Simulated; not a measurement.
# Acoustic Bragg mirrors: impedance contrast

Screening note. An acoustic mirror alternates quarter-wave layers of high and low impedance; the larger the ratio, the fewer layers.

The yardstick is bcc W. Each row is paired with the reference. Frequency 6 GHz, 2 pairs, polycrystalline averages.

**Data**

Where the numbers come from: density: PBEsol, relaxed cell; longitudinal speed: PBEsol, elastic tensor, Hill average.

Working rules: Z = ρ v_l; layer = v_l/4f; ratio = larger Z over smaller Z; isolation ≈ 20 × 2 × log₁₀(ratio), up to a constant set by the substrate.

```csv
crystal,density (g/cm³),v_l (km/s),impedance (MRayl),quarter wave (nm),impedance ratio,isolation (dB)
"bcc W, reference",19.45,5.23,101.72,218,1.000,0
"NbIr (P4/mmm, tP2)",15.22,5.35,81.43,223,1.249,4
"ScIr2 (Fd-3m, cF24)",14.52,5.15,74.78,215,1.360,5
ScCo (CsCl type),5.95,5.97,35.52,249,2.864,18
YZn (CsCl type),5.87,4.39,25.77,183,3.947,24
```

Runs started from generated or typed cells of the structure named: bcc W. Whether these are the forms stable at ambient conditions was not checked: NbIr (P4/mmm, tP2); ScIr2 (Fd-3m, cF24); ScCo (CsCl type); YZn (CsCl type). Run without spin polarisation: ScCo (CsCl type). Spin–orbit coupling is left out unless named.

**Worked example**

Worked for YZn (CsCl type):

Z = 5.87 × 4.39 = 25.77 MRayl; quarter wave: 4.39 km/s/(4 × 6 GHz) = 183 nm; impedance ratio: larger of 25.77/101.72 and its inverse = 3.947; isolation: 20 × 2 × log₁₀(3.947) = 24 dB.

Worked for bcc W:

Z = 19.45 × 5.23 = 101.72 MRayl; quarter wave: 5.23 km/s/(4 × 6 GHz) = 218 nm.

**Result**

Ranking by impedance ratio, highest first: YZn (CsCl type) (3.947 ± 0.12), ScCo (CsCl type) (2.864 ± 0.091), ScIr2 (Fd-3m, cF24) (1.360 ± 0.043), NbIr (P4/mmm, tP2) (1.249 ± 0.040). The ± follows from allowances picked for this note (density 1 %, longitudinal speed 3 %), carried to first order and added in quadrature, each row's own inputs moving alone; ≈ joins neighbours closer than their two ± added in quadrature.

**Caveats**

Sputtered films are textured or amorphous and softer than these crystals; shear waves need a mirror of their own. Where several phases of a formula are at hand, those over 0.1 eV/atom above the lowest were not drawn (by r²SCAN where it compared them, else by the largest value; a layered or molecular lowest phase counts only with a dispersion term); other phases could lie lower still. Rows are a sample by related chemistry or structure, familiar materials first, kept where one row at least reaches a ratio of 2.5. Limits of the draw: impedance over 8 MRayl; for moduli and speeds, an anisotropy index under 2.5, no layered crystals; no unfamiliar magnets, and cubic perovskites only if shown or known to be stable. As a rule kept out of such tables: 4f compounds, open-shell compounds run without a Hubbard term, cells found unstable in the tests at hand, cells close to a higher symmetry, and runs set to a pressure or over 12 % in volume from the crystal's fullest run.
